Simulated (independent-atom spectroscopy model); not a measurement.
## X-ray reflectivity of Pd / BaTiO₃ / GaN

Model calculation of the specular X-ray reflectivity by Parratt recursion with Névot-Croce roughness and Henke factors; no beam divergence or background; θ is the grazing angle of incidence, not 2θ. Photon energy 8047.8 eV; layers from the top.

```csv
layer,density (g/cm³),thickness (nm),roughness of its top (nm)
Pd,10.82,41.7,0.93
BaTiO₃,5.37,5.01,0.64
GaN,6.15,substrate,0.97
```

| θ (°) | log₁₀ R |
| --- | --- |
| 0.07 | -0.01 |
| 0.09 | -0.02 |
| 0.11 | -0.02 |
| 0.13 | -0.02 |
| 0.15 | -0.03 |
| 0.17 | -0.03 |
| 0.19 | -0.04 |
| 0.21 | -0.04 |
| 0.23 | -0.05 |
| 0.25 | -0.06 |
| 0.27 | -0.06 |
| 0.29 | -0.07 |
| 0.31 | -0.08 |
| 0.33 | -0.09 |
| 0.35 | -0.10 |
| 0.37 | -0.12 |
| 0.39 | -0.15 |
| 0.41 | -0.19 |
| 0.43 | -0.26 |
| 0.45 | -0.45 |
| 0.47 | -0.65 |
| 0.49 | -0.93 |
| 0.51 | -0.97 |
| 0.53 | -1.17 |
| 0.55 | -1.43 |
| 0.57 | -1.32 |
| 0.59 | -1.47 |
| 0.61 | -1.85 |
| 0.63 | -1.74 |
| 0.65 | -1.66 |
| 0.67 | -1.92 |
| 0.69 | -2.28 |
| 0.71 | -2.08 |
| 0.73 | -1.99 |
| 0.75 | -2.21 |
| 0.77 | -2.63 |
| 0.79 | -2.51 |
| 0.81 | -2.31 |
| 0.83 | -2.40 |
| 0.85 | -2.80 |
| 0.87 | -3.04 |
| 0.89 | -2.71 |
| 0.91 | -2.61 |
| 0.93 | -2.83 |
| 0.95 | -3.37 |
| 0.97 | -3.30 |
| 0.99 | -2.94 |
| 1.01 | -2.92 |
| 1.03 | -3.25 |
| 1.05 | -3.95 |
| 1.07 | -3.51 |
| 1.09 | -3.18 |
| 1.11 | -3.23 |
| 1.13 | -3.67 |
| 1.15 | -4.51 |
| 1.17 | -3.72 |
| 1.19 | -3.43 |
| 1.21 | -3.54 |
| 1.23 | -4.09 |
| 1.25 | -4.97 |

The reflectivity stays below one half from 0.45° on. Away from its ends the grid shows 8 minima deeper than 0.02 in log₁₀ R, and log₁₀ R is -5.0 at 1.25°.
